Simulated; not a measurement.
Q: Each is relaxed and computed with an electronic-structure code at the r²SCAN level (PAW). Which alone has a direct gap?
(A) NaH, rock salt
(B) CsPH2O4, P2_1 (Pearson symbol mP16)
(C) CsH, rock salt
(D) GdHSe, P-6m2 (Gd on 1a, H on 1c, Se on 1f)

A: C, CsH, rock salt. CsH: gap 2.68 eV (direct); CsPH2O4: gap 5.97 eV (indirect); NaH: gap 4.40 eV (indirect); GdHSe: gap 1.50 eV (indirect). Caveat: open 4f shells can settle in a state that is not the lowest. Spin orders computed, not proven ground states: GdHSe, P-6m2 (Gd on 1a, H on 1c, Se on 1f) ferromagnetic. Standing as an ambient phase not checked: CsH, rock salt; CsPH2O4, P2_1 (Pearson symbol mP16); GdHSe, P-6m2 (Gd on 1a, H on 1c, Se on 1f). All cells were relaxed under the symmetry of their starts (and spin orders); stability against distortions was not tested throughout. No Hubbard U is applied. Spin–orbit coupling is left out wherever it is not named.

Potentials: the later of the program's two PAW sets.
